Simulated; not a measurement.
Task: TePb (NiAs type, space group No. 194) is relaxed with PBE in a plane-wave PAW code. What lattice parameters of the conventional cell result?

Result: a = 4.569 Å, c = 7.964 Å.

These are the values of the symmetrised cell.

Task: Is it a metal or does it have a gap at this level?

Result: A gap of 0.09 eV, indirect.

Space group P6_3/mmc (NiAs type). The first step of the workflow began from a Materials Project structure, measured or hypothetical; the Crystallography Open Database copy checked does not list it. It is not the phase usual at ambient conditions (space group No. 225). Symmetry was held in the PBE relaxation; whether a distortion lowers the energy is not shown. Spin–orbit coupling is left out wherever it is not named.

Potentials: the later of the program's two PAW sets.
